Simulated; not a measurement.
Si2N2O:
```
Si2N2O
1.0
    4.46070    -2.75865     0.00000
    4.46070     2.75865     0.00000
    0.00000     0.00000     4.86515
Si N O
4 4 2
Direct
  0.02568   0.32748   0.27106
  0.97432   0.67252   0.77106
  0.67252   0.97432   0.27106
  0.32748   0.02568   0.77106
  0.09414   0.34221   0.61622
  0.90586   0.65779   0.11622
  0.65779   0.90586   0.61622
  0.34221   0.09414   0.11622
  0.78792   0.21208   0.21818
  0.21208   0.78792   0.71818
```

Relaxed with PBEsol.

**Question.** Give charges and volumes of the independent atoms from Bader basins, DFT-PBEsol with PAW potentials.

**Answer.** 

```tsv
atom	Bader charge (e)	Bader volume (Å³)
Si1	+3.16	3.3
N5	-2.34	17.4
O9	-1.66	18.0
```

Space group Cmc2_1. The workflow started from a Materials Project entry (that database holds measured and hypothetical structures alike); the Crystallography Open Database files this formula in space group No. 36, but the cells were not matched. Whether it is the stable phase at ambient conditions was not checked. Symmetry was held in the PBEsol relaxation; its stability against distortions is not shown here.

Potentials: the later of the program's two PAW sets.
